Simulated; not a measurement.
LiF (started from an entry of an open crystallographic database), relaxed with r2SCAN, was run in a plane-wave code under altered settings. All numbers are computed, without spin polarisation but where a row says otherwise.

```xyz
2
Lattice="0.0000 1.9949 1.9949 1.9949 0.0000 1.9949 1.9949 1.9949 0.0000" Properties=species:S:1:pos:R:3 pbc="T T T"
Li    0.0000    0.0000    0.0000
F     1.9949    1.9949    1.9949
```

The base run's other keys:
```yaml
kpoints:
  mp_grid: { grid: [8, 8, 8] }
hamiltonian:
  xc: pbesol
scf:
  occupations: { method: fixed }
  n_extra_bands: 4
```

It takes 6 iterations with 331 plane waves at 420 eV and 29 k points, and leaves a mean stress of +1.00 GPa. The gap over this mesh is 9.173 eV.

Outcomes, with energy and stress as changes against the base:
```csv
setting,outcome,ΔF (meV/atom),Δ mean stress (GPa),gap on the mesh (eV),iterations
hamiltonian.dispersion: d4,converged,-36,-0.73,9.173,6
basis.xc_grid: 3,converged,0.0,0.00,9.173,6
scf.mixing.preconditioner: kerker,converged,0.0,0.00,9.173,6
basis.ecutwfc: 900,converged,-3.7,-0.01,9.170,6
scf.eigensolver.kind: dense,converged,0.0,0.00,9.173,6
basis.ecutwfc: 120,"converged, warned",+33198,-10.82,7.756,8
"kpoints.mp_grid.shift: [0, 0, 0.5]","converged, warned",+0.1,0.00,9.302,6
scf.max_iter: 3,not converged,–,–,–,3
scf.occupations: cold 0.5,converged,0.0,0.00,9.173,6
scf.occupations: gaussian 4,converged,-42,+3.58,9.221,6
scf.mixing.beta: 1.0,converged,0.0,0.00,9.173,6
scf.mixing.beta: 0.05,converged,0.0,0.00,9.173,8
hamiltonian.xc: scan,refused,–,–,–,–
hamiltonian.xc: b3pw,refused,–,–,–,–
```
A dash marks a value that wasn't obtained or can't be compared. Stress is positive in compression. 

- hamiltonian.dispersion: d4. The free energy moves by -36 meV an atom, the mean stress by -0.73 GPa and the gap on the mesh by 0.000 eV (to 9.173). A pairwise correction adds to energy, forces and stress and leaves the bands alone.
- basis.ecutwfc: 120. 59 plane waves in place of 331. The free energy moves by +33198 meV an atom, the mean stress by -10.82 GPa and the gap on the mesh by -1.417 eV (to 7.756). The basis is too small: these are errors of the cutoff. Warned: cutoff below recommended.
- kpoints.mp_grid.shift: [0, 0, 0.5]. The free energy moves by +0.1 meV an atom, the mean stress by 0.00 GPa and the gap on the mesh by +0.130 eV (to 9.302). The mesh breaks the crystal's symmetry, so the stress, and any force that symmetry no longer fixes, lose it too. The gap changes mostly because other points are sampled; a mesh that misses a band edge overestimates it. Warned: symmetry narrowed by mesh.
- scf.max_iter: 3. The calculation stopped without meeting its thresholds. It stopped after 3 iterations; the base needs 6. Nothing that it printed is a property of the solid. Error: did not converge after 3 iterations: onsite_residual = 9.52e-5 (threshold 1.00e-7), under the density mixer `msr1`, which `scf.mixing.algorithm: auto` chose by the deck's other keys (type `scf.mixing.algorithm: msr1` to keep it) […]
- scf.occupations: gaussian 4. The free energy moves by -42 meV an atom, the mean stress by +3.58 GPa and the gap on the mesh by +0.049 eV (to 9.221). The term −TS is -280 meV an atom. A width of 4 eV moves electrons across a gap of 9.17 eV: this is no longer the ground state.
- hamiltonian.xc: scan. It is rejected at once. Error: YAML parse error: line 12 column 7: hamiltonian.xc: unknown variant `scan`, expected one of […]
- hamiltonian.xc: b3pw. It is rejected at once. Error: YAML parse error: line 12 column 7: hamiltonian.xc: unknown variant `b3pw`, expected one of […]

Within 1 meV an atom, 0.1 GPa and 0.005 eV of the base stay: basis.xc_grid: 3; scf.mixing.preconditioner: kerker; scf.eigensolver.kind: dense; scf.occupations: cold 0.5; scf.mixing.beta: 1.0; scf.mixing.beta: 0.05.

Cost: 13 of the runs behind this (inputs of 2 atoms; 1 unconverged or failed) lasted 0.25 to 2.5 s of wall time each (median 0.33 s), on 4 threads (processor not recorded). Of these: PBEsol single point, 0.31 s. Launch command: `dft run input.yaml --threads 4 --pin off --max-ram 3686MiB --backend cpu --events-out ev --progress --plain --runs-dir out`. The program was a development build.
